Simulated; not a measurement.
Problem. TiTe2 (CdI2 type, P-3m1) is relaxed with DFT-PBE with PAW potentials. What lattice parameters of the conventional cell result?

Solution. a = 3.771 Å, c = 6.866 Å.

Problem. Give the free coordinates with the occupied sites.

Solution. In one choice of origin and axes:

| atom | site | symmetry | x | y | z |
|---|---|---|---|---|---|
| Ti | 1a | -3m. | 0.0000 | 0.0000 | 0.0000 |
| Te | 2d | 3m. | 0.3333 | 0.6667 | 0.2518 |

Problem. Is it a metal or does it have a gap at this level?

Solution. No gap at this level.

Symmetry was held in the PBE relaxation. The run is not spin-polarised. A crystal of weakly bound layers computed without a dispersion correction: the cell and the soft elastic constants depend strongly on that. Scalar-relativistic: spin–orbit coupling is off unless named, which matters more the heavier the elements.

Potentials: the later of the program's two PAW sets.
